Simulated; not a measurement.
Sb₂S₃ in space group Pnma (No. 62; Pearson symbol oP20) under volume change, LDA (plane waves, PAW), shape and atoms relaxed at each volume.

```
V (Å³/atom)  E − E(relaxed) (meV/atom)  P (GPa)  gap on the k-mesh (eV)
-----------  -------------------------  -------  ----------------------
20.665                            26.4     4.72                    0.70
21.346                            10.7     2.75                    0.83
22.028                             2.4     1.20                    0.96
22.709                             0.0     0.00                    1.09
23.390                             2.0    -0.90                    1.16
24.072                             7.3    -1.55                    1.19
24.753                            14.9    -1.99                    1.21
```

Question: What does a third-order Birch–Murnaghan fit give for V₀, B₀ and B′?

Answer: V₀ = 22.71 Å³/atom, B₀ = 34.1 GPa, B′ = 8.4.

Question: What slope does a straight line through the gaps at all seven volumes give against ln V?

Answer: dE_g/d ln V ≈ 2.9 eV (for the gap sampled on this mesh). This is an average over the whole range: the gap changes faster with volume in compression than in expansion.

The LDA relaxation kept the symmetry of its start; of distortions, only those at the zone centre were tested. A crystal of weakly bound chains computed without a dispersion correction: the cell and the soft elastic constants depend strongly on that. Spin–orbit coupling is left out wherever it is not named.

Potentials: the later of the program's two PAW sets.
